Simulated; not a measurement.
hypothetical Te (diamond)

```
Te
1.0
    0.00000     3.53029     3.53029
    3.53029     0.00000     3.53029
    3.53029     3.53029     0.00000
Te
2
Direct
  0.25000   0.25000   0.25000
  0.00000   0.00000   0.00000
```

E(V) scan at fixed shape, V₀ the volume above. Symmetry pins the atoms to their sites.

Calculation: PBEsol (plane waves to 420 eV, PAW, scalar-relativistic). k mesh 12×12×12 (Γ-centred), Fermi-Dirac smearing 0.05 eV. Compression counts positive. Spin-orbit coupling is left out, though Te is heavy. Te was placed on the diamond prototype; in this space group it isn't among the measured cells at hand, so it is a hypothetical phase, unless it forms under other conditions. Te was relaxed with its symmetry unable to fall.

At one point of the scan the stress tensor (GPa) is:

```
   -0.7      0.0      0.0
    0.0     -0.7      0.0
    0.0      0.0     -0.7
```

Problem. Which point is it?
A. V/V₀ = 1.025
B. V/V₀ = 1.050
C. V/V₀ = 1.100

Solution. A, V/V₀ = 1.025

(A scan under strain: stresses follow from slopes of the energy per volume, elastic moduli from its curvatures.)
